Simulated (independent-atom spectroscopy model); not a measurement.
# Neutron scattering length density of LaPt₂

Material: LaPt₂, density 14.96 g/cm³ (from a cell in the Crystallography Open Database). Calculated from tabulated bound coherent scattering lengths (real part) and cross sections, with absorption scaled as 1/v; nuclear scattering only.

Wavelength 6 Å.

* Scattering length density: 4.67 × 10⁻⁶ Å⁻²
* Critical q: 0.0153 Å⁻¹
* Absorption coefficient: 1.68 cm⁻¹
* Incoherent coefficient: 0.0237 cm⁻¹
* N × coherent cross section (no crystal structure): 0.540 cm⁻¹
* 1/e length, absorption and incoherent: 5.87 mm
* X-ray scattering length density at Cu Kα (rₑNΣf₁, Henke): 97.5 × 10⁻⁶ Å⁻²
